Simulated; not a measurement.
Input file for the program:

Input:
```yaml
crystal:
  lattice:
    - [1.8940784958, 1.0935467294, 3.3602647112]
    - [-1.8940784958, 1.0935467294, 3.3602647112]
    - [0.0, -2.1870934589, 3.3602647112]
  atoms:
    - { symbol: As, position: [0.2298043588, 0.2298043588, 0.2298043588] }
    - { symbol: As, position: [0.7701956412, 0.7701956412, 0.7701956412] }
kpoints:
  mp_grid: { grid: [13, 13, 13] }
basis: { xc_grid: 2 }
hamiltonian:
  xc: pbesol
  pseudopotentials: { kind: paw }
scf:
  occupations: { method: gaussian, width: 0.05 }
relax:
  f_tol: 0.002
  max_steps: 60
  cell: { stress_tol: 0.008 }
output: { eigenvalues: true }
```

Output (shortened):

```
Pseudopotential: As, paw, valence charge 15
Functional definition: PBEsol
Crystal: 2 atoms, lattice volume = 41.760 Å³
Basis set: ecut = 420 eV, 821 PW (Γ), exchange–correlation on 54×54×54 points (8 copies of the dense FFT grid, shifted against one another)
Bands: 19, of which v1, the nominal top of the filled ones, is band 15 counted from 1 (14 counted from 0)
Symmetry: 12 space group operations
Space group: R-3m (ITA 166), of the structure as read, at distance tolerance 3.5e-5 Å
k-points: 231 of 2197
SCF iter   1: F=—  HF=-9626.046574 eV  |F-HF|=—  |Δ(HF+E_count)|=         —  Δρ=1.82e-3  dr2=1.29e-3  ethr=1.77e-3  ⟨swp⟩=5.8  Hψ=20821  notcnv=0
preconditioner: auto → Kerker (q_TF=auto, 2.582 Å⁻¹)
SCF iter   2: F=—  HF=-9626.045814 eV  |F-HF|=—  |Δ(HF+E_count)|=   7.60e-4  Δρ=1.10e-3  dr2=5.00e-4  ethr=4.31e-6  ⟨swp⟩=2.0  Hψ=8819  notcnv=0
SCF iter   3: F=—  HF=-9626.045835 eV  |F-HF|=—  |Δ(HF+E_count)|=   2.10e-5  Δρ=4.61e-4  dr2=1.14e-4  ethr=1.67e-6  ⟨swp⟩=2.4  Hψ=5390  notcnv=0
SCF iter   4: F=—  HF=-9626.045839 eV  |F-HF|=—  |Δ(HF+E_count)|=   3.09e-6  Δρ=1.04e-4  dr2=5.15e-6  ethr=3.79e-7  ⟨swp⟩=2.1  Hψ=5432  notcnv=0
SCF iter   5: F=—  HF=-9626.045840 eV  |F-HF|=—  |Δ(HF+E_count)|=   1.57e-6  Δρ=2.86e-5  dr2=2.63e-7  ethr=1.72e-8  ⟨swp⟩=2.0  Hψ=7855  notcnv=0
SCF iter   6: F=-9626.045839 eV  HF=-9626.045839 eV  |F-HF|=5.54e-9  |Δ(HF+E_count)|=   7.55e-7  Δρ=8.94e-6  dr2=3.92e-8  ethr=3.33e-10  ⟨swp⟩=5.1  Hψ=19754  notcnv=0
SCF 1 converged in 6 iterations: F = -9626.045839 eV  dr2 = 3.92e-8
relax step   1: F+E_penalty+E_count = -9626.04583932 eV  Δ(F+E_penalty+E_count) = +0.000e0 eV  max|allowed force component| = 6.200e-2 eV/Å  Δτ_max = 0.0000 Å  P = +0.013 GPa  Ω = 41.760 Å³  (6 SCF iters, dr2 threshold 1.00e-7 eV, accepted)
Crystal: 2 atoms, lattice volume = 41.545 Å³
iter 1 solved again at ethr=4.43e-7 eV; its pass at ethr=3.10e-3 eV (dr2=1.33e-4 eV) is discarded
SCF iter   1: F=—  HF=-9626.045786 eV  |F-HF|=—  |Δ(HF+E_count)|=         —  Δρ=6.03e-4  dr2=1.42e-4  ethr=4.43e-7  ⟨swp⟩=2.0  Hψ=24526  notcnv=0
preconditioner: auto → none
SCF iter   2: F=—  HF=-9626.045747 eV  |F-HF|=—  |Δ(HF+E_count)|=   3.89e-5  Δρ=2.54e-4  dr2=9.64e-6  ethr=4.43e-7  ⟨swp⟩=2.0  Hψ=5320  notcnv=0
SCF iter   3: F=—  HF=-9626.045748 eV  |F-HF|=—  |Δ(HF+E_count)|=   1.27e-6  Δρ=9.38e-5  dr2=1.33e-6  ethr=3.21e-8  ⟨swp⟩=1.0  Hψ=4398  notcnv=0
iter 4 did not close the SCF: its close was put off for the readings that it lacked (scf_convergence_deferred on its scf_iter line)
SCF iter   4: F=-9626.045749 eV  HF=-9626.045749 eV  |F-HF|=2.22e-10  |Δ(HF+E_count)|=   4.51e-7  Δρ=5.97e-6  dr2=1.01e-8  ethr=4.42e-9  ⟨swp⟩=1.1  Hψ=4413  notcnv=0
iter 5 did not close the SCF: its close was put off for the readings that it lacked (scf_convergence_deferred on its scf_iter line)
SCF iter   5: F=-9626.045749 eV  HF=-9626.045749 eV  |F-HF|=4.93e-10  |Δ(HF+E_count)|=  5.28e-11  Δρ=6.19e-7  dr2=1.03e-10  ethr=3.37e-11  ⟨swp⟩=2.0  Hψ=7857  notcnv=0
SCF iter   6: F=-9626.045749 eV  HF=-9626.045749 eV  |F-HF|=7.28e-12  |Δ(HF+E_count)|=  2.38e-10  Δρ=2.82e-7  dr2=1.74e-11  ethr=1.00e-12  ⟨swp⟩=1.0  Hψ=13164  notcnv=0
SCF 2 converged in 6 iterations: F = -9626.045749 eV  dr2 = 1.74e-11
relax step   2: F+E_penalty+E_count = -9626.04574883 eV  Δ(F+E_penalty+E_count) = +9.049e-5 eV  max|allowed force component| = 6.064e-2 eV/Å  Δτ_max = 0.0086 Å  P = +0.155 GPa  Ω = 41.545 Å³  energy of the carried Pulay correction = +3.342e-5 eV  (6 SCF …
Crystal: 2 atoms, lattice volume = 41.708 Å³
iter 1 solved again at ethr=1.28e-7 eV; its pass at ethr=3.10e-3 eV (dr2=3.84e-5 eV) is discarded
SCF iter   1: F=—  HF=-9626.046230 eV  |F-HF|=—  |Δ(HF+E_count)|=         —  Δρ=3.30e-4  dr2=4.02e-5  ethr=1.28e-7  ⟨swp⟩=2.1  Hψ=24412  notcnv=0
preconditioner: auto → Kerker (q_TF=auto, 2.583 Å⁻¹)
SCF iter   2: F=—  HF=-9626.046225 eV  |F-HF|=—  |Δ(HF+E_count)|=   5.15e-6  Δρ=1.96e-4  dr2=1.63e-5  ethr=1.28e-7  ⟨swp⟩=1.0  Hψ=4389  notcnv=0
SCF iter   3: F=—  HF=-9626.046221 eV  |F-HF|=—  |Δ(HF+E_count)|=   3.40e-6  Δρ=3.22e-5  dr2=5.20e-7  ethr=5.45e-8  ⟨swp⟩=2.0  Hψ=5268  notcnv=0
SCF iter   4: F=—  HF=-9626.046221 eV  |F-HF|=—  |Δ(HF+E_count)|=   3.27e-7  Δρ=8.04e-6  dr2=3.34e-8  ethr=1.73e-9  ⟨swp⟩=3.0  Hψ=7855  notcnv=0
SCF iter   5: F=—  HF=-9626.046221 eV  |F-HF|=—  |Δ(HF+E_count)|=   2.44e-9  Δρ=3.32e-6  dr2=6.76e-9  ethr=1.11e-10  ⟨swp⟩=2.0  Hψ=7855  notcnv=0
SCF iter   6: F=—  HF=-9626.046221 eV  |F-HF|=—  |Δ(HF+E_count)|=   2.90e-9  Δρ=1.54e-6  dr2=1.61e-9  ethr=2.25e-11  ⟨swp⟩=2.1  Hψ=7503  notcnv=0
SCF iter   7: F=—  HF=-9626.046221 eV  |F-HF|=—  |Δ(HF+E_count)|=  1.49e-10  Δρ=4.57e-7  dr2=1.43e-10  ethr=5.37e-12  ⟨swp⟩=2.0  Hψ=5053  notcnv=0
SCF iter   8: F=—  HF=-9626.046221 eV  |F-HF|=—  |Δ(HF+E_count)|=  2.36e-11  Δρ=9.30e-8  dr2=4.95e-12  ethr=4.76e-13 (applied; sched 1.00e-12)  ⟨swp⟩=2.0  Hψ=5538  notcnv=0
SCF iter   9: F=-9626.046221 eV  HF=-9626.046221 eV  |F-HF|=5.46e-12  |Δ(HF+E_count)|=    0.00e0  Δρ=2.01e-8  dr2=1.59e-13  ethr=1.00e-12  ⟨swp⟩=4.8  Hψ=15991  notcnv=0
SCF 3 converged in 9 iterations: F = -9626.046221 eV  dr2 = 1.59e-13
relax step   3: F+E_penalty+E_count = -9626.04622079 eV  Δ(F+E_penalty+E_count) = -3.815e-4 eV  max|allowed force component| = 1.002e-5 eV/Å  Δτ_max = 0.0038 Å  P = -0.003 GPa  Ω = 41.708 Å³  energy of the carried Pulay correction = +8.011e-6 eV  (9 SCF iters, accepted)
Crystal: 2 atoms, lattice volume = 41.709 Å³
iter 1 solved again at ethr=6.26e-11 eV; its pass at ethr=3.10e-3 eV (dr2=1.88e-8 eV) is discarded
SCF iter   1: F=—  HF=-9626.046220 eV  |F-HF|=—  |Δ(HF+E_count)|=         —  Δρ=7.87e-6  dr2=2.01e-8  ethr=6.26e-11  ⟨swp⟩=2.9  Hψ=24014  notcnv=0
preconditioner: auto → Kerker (q_TF=auto, 2.582 Å⁻¹)
SCF iter   2: F=—  HF=-9626.046221 eV  |F-HF|=—  |Δ(HF+E_count)|=   8.13e-7  Δρ=4.91e-6  dr2=9.33e-9  ethr=6.26e-11  ⟨swp⟩=1.0  Hψ=4389  notcnv=0
SCF iter   3: F=—  HF=-9626.046221 eV  |F-HF|=—  |Δ(HF+E_count)|=   1.31e-9  Δρ=9.64e-7  dr2=6.41e-10  ethr=3.11e-11  ⟨swp⟩=2.5  Hψ=7945  notcnv=0
SCF iter   4: F=-9626.046221 eV  HF=-9626.046221 eV  |F-HF|=1.82e-11  |Δ(HF+E_count)|=  3.57e-10  Δρ=5.82e-7  dr2=1.19e-10  ethr=1.00e-12  ⟨swp⟩=4.0  Hψ=15696  notcnv=0
SCF 4 converged in 4 iterations: F = -9626.046221 eV  dr2 = 1.19e-10
relax step   4: F+E_penalty+E_count = -9626.04622106 eV  Δ(F+E_penalty+E_count) = -2.707e-7 eV  max|allowed force component| = 3.577e-4 eV/Å  Δτ_max = 0.0000 Å  P =  0.000 GPa  Ω = 41.709 Å³  energy of the carried Pulay correction = +7.864e-6 eV  (4 SCF …
Crystal: 2 atoms, lattice volume = 41.709 Å³
iter 1 solved again at ethr=3.11e-8 eV; its pass at ethr=3.10e-3 eV (dr2=9.34e-6 eV) is discarded
SCF iter   1: F=—  HF=-9626.046212 eV  |F-HF|=—  |Δ(HF+E_count)|=         —  Δρ=2.02e-6  dr2=3.02e-10  ethr=3.11e-8  ⟨swp⟩=2.7  Hψ=30748  notcnv=0
preconditioner: auto → Kerker (q_TF=auto, 2.582 Å⁻¹)
SCF iter   2: F=—  HF=-9626.046213 eV  |F-HF|=—  |Δ(HF+E_count)|=   7.75e-7  Δρ=1.13e-6  dr2=1.35e-10  ethr=1.01e-12  ⟨swp⟩=3.1  Hψ=9437  notcnv=0
SCF iter   3: F=—  HF=-9626.046213 eV  |F-HF|=—  |Δ(HF+E_count)|=  1.69e-10  Δρ=4.98e-7  dr2=3.37e-11  ethr=4.51e-13 (applied; sched 1.00e-12)  ⟨swp⟩=2.0  Hψ=7746  notcnv=0
SCF iter   4: F=—  HF=-9626.046213 eV  |F-HF|=—  |Δ(HF+E_count)|=  3.64e-11  Δρ=7.81e-8  dr2=2.40e-12  ethr=1.12e-13 (applied; sched 1.00e-12)  ⟨swp⟩=2.0  Hψ=5542  notcnv=0
SCF iter   5: F=-9626.046213 eV  HF=-9626.046213 eV  |F-HF|=1.82e-12  |Δ(HF+E_count)|=    0.00e0  Δρ=1.63e-8  dr2=1.16e-13  ethr=1.00e-12  ⟨swp⟩=4.2  Hψ=15713  notcnv=0
SCF 5 converged in 5 iterations: F = -9626.046213 eV  dr2 = 1.16e-13
relax step   5: F+E_penalty+E_count = -9626.04621296 eV  Δ(F+E_penalty+E_count) = +8.104e-6 eV  max|allowed force component| = 3.618e-4 eV/Å  Δτ_max = 0.0000 Å  P =  0.000 GPa  Ω = 41.709 Å³  stress off target by 2.74e-3 GPa  SCF on the basis re-selected at …
basis re-selected at this cell: Δ(F+E_penalty+E_count) = +8.104e-6 eV, ΔP =  0.000 GPa vs the last step
the relaxation is at rest under the 12 symmetry operations that the run kept from its start: a minimum is not shown …
SCF converged after 5 iterations
Stability not checked: this state was not tested for a lower state beside it, because too few of the mixer's solves of this state at the end of the SCF gave a …
Free energy (F): -9626.046213 eV
Harris-Foulkes:  -9626.046213 eV  (|F-HF|=1.82e-12)
Internal energy: -9626.046057 eV  (E = F + TS)
E sigma→0 (E₀):  -9626.046135 eV
Entropy (-TS):   -0.000156 eV (-0.078 meV/atom)
Fermi energy:    11.142516 eV
--- Per-component energies (eV) ---
  E_band       = -457.203456
  E_kinetic    = 205.426260
  E_local      = -3256.033378  (includes V_loc(G=0)·N_el)
  E_nonlocal   = -1336.749152
  E_hartree    = 1812.497679
  E_xc         = -157.641639
  E_vxc        = -158.736107  (∫ρ·V_xc dr)
  E_paw        = -3584.891949  (= ΣΔE_a)
  E_vpaw       = 463.893565  (= ΣTr[D̂ρ^β])
  E_aug_tail   = 0.000015  (compensation charges beyond the density's cutoff)
  E_ewald      = -3310.586749
  E_core_change = 1.932857  (= ΣΔE_core)
  E_smearing   = -0.000156  (= −TS)
  E_closure    =  0.000000  (closes the sum)
  Σ components = -9626.046213   (vs F -9626.046213, Δ=0.00e0)
  [band-id]    e_kinetic+e_local+e_nonlocal+2·e_hartree+e_vxc+e_vpaw+e_augmentation_tail = -457.203440   (vs E_band -457.203456, Δ=1.59e-5)
--- Forces (eV/Å), atoms counted from 1 ---
  atom   1  As     0.00000000     0.00000000    -0.00036178
  atom   2  As     0.00000000     0.00000000     0.00036178
  max |Σ_I F_I| component: 2.31e-18 eV/Å
--- Stress (GPa, compression-positive) ---
       -0.001743       0.000000       0.000000
        0.000000      -0.001743       0.000000
        0.000000       0.000000       0.002742
  P = ⅓ Tr σ = -0.0002 GPa (-0.002 kbar)
--- Band table (eV; the first three rows and the last of 231) ---
  k-point 0: bands = ["-25.2242", "-25.2242", "-25.1791", "-25.1791", "-25.1521", "-25.1129", "-25.1129", "-25.1020", "-25.0677", "-25.0677", "-4.0658", "5.5092", "8.7075", "9.0207", "9.0207", "13.1855", "14.2135", "14.2135", "17.5778"]
  k-point 1: bands = ["-25.2232", "-25.2224", "-25.1785", "-25.1779", "-25.1515", "-25.1137", "-25.1132", "-25.1031", "-25.0693", "-25.0688", "-3.9854", "5.1681", "8.7342", "8.9801", "9.0871", "13.2565", "14.0212", "14.0823", "17.1227"]
  k-point 2: bands = ["-25.2205", "-25.2172", "-25.1766", "-25.1744", "-25.1498", "-25.1162", "-25.1142", "-25.1062", "-25.0738", "-25.0721", "-3.7450", "4.3227", "8.6781", "8.8764", "9.3427", "13.1566", "13.6024", "13.6882", "16.6928"]
  k-point 230: bands = ["-25.2051", "-25.2044", "-25.1713", "-25.1707", "-25.1441", "-25.1177", "-25.1171", "-25.1095", "-25.0898", "-25.0894", "-2.3183", "0.7524", "8.2930", "9.1271", "10.6922", "11.5875", "11.7860", "13.4815", "19.1719"]
--- Relaxed structure (4 steps of the walk, 3 accepted, 1 SCFs on fresh bases) ---
  F+E_penalty+E_count = -9626.04621296 eV   max|allowed force component| = 3.618e-4 eV/Å   (the final SCF, on the basis selected at the relaxed cell)
  cell:  # Å, volume = 41.7093 Å³
    - [1.890959368259041, 1.0917459002743006, 3.367268938128036]
    - [-1.890959368259041, 1.0917459002743006, 3.367268938128036]
    - [0.0, -2.1834918005987056, 3.3672689381117906]
  atoms:
    - { symbol: As, position: [0.23018098232974546, 0.23018098232974546, 0.2301809823297454] }
    - { symbol: As, position: [0.7698190176702545, 0.7698190176702545, 0.7698190176702544] }
```

Cost: roughly 90 core-seconds on shared cores.

The PBEsol relaxation kept the symmetry of its start. Scalar-relativistic: spin–orbit coupling is off unless named, which matters more the heavier the elements.

Potentials: the later of the program's two PAW sets.

The program is a plane-wave DFT code.
